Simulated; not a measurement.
Al₂O₃ in space group R3m (No. 160; Pearson symbol hR5) under volume change, plane-wave PAW LDA, shape and atoms relaxed at each volume.

```tsv
V (Å³/atom)	E − E(relaxed) (meV/atom)	P (GPa)	gap on the k-mesh (eV)
8.047	[?]	[?]	[?]
8.312	25.8	16.41	4.90
8.578	6.1	7.59	4.62
8.843	0.0	0.00	4.36
9.108	[?]	[?]	[?]
9.374	21.1	-12.11	3.86
9.639	45.2	-16.90	3.63
```

Complete the blanks.


- 8.047, E − E(relaxed) (meV/atom): 61.3
- 8.047, P (GPa): 26.69
- 8.047, gap on the k-mesh (eV): 5.18
- 9.108, E − E(relaxed) (meV/atom): 5.5
- 9.108, P (GPa): -6.52
- 9.108, gap on the k-mesh (eV): 4.11

What does a third-order Birch–Murnaghan fit give for V₀, B₀ and B′?

V₀ = 8.84 Å³/atom, B₀ = 234 GPa, B′ = 4.1.

How does the gap respond to pressure near equilibrium?

dE_g/d ln V ≈ -8.6 eV, so dE_g/dP = −(dE_g/d ln V)/B₀ ≈ 37 meV/GPa (for the gap sampled on this mesh).

The first step of the workflow began from a Materials Project structure, measured or hypothetical; the Crystallography Open Database copy checked does not list it. It is not the phase usual at ambient conditions (space group No. 167). The LDA relaxation kept the symmetry of its start; of distortions, only those at the zone centre were tested.

Potentials: the later of the program's two PAW sets.
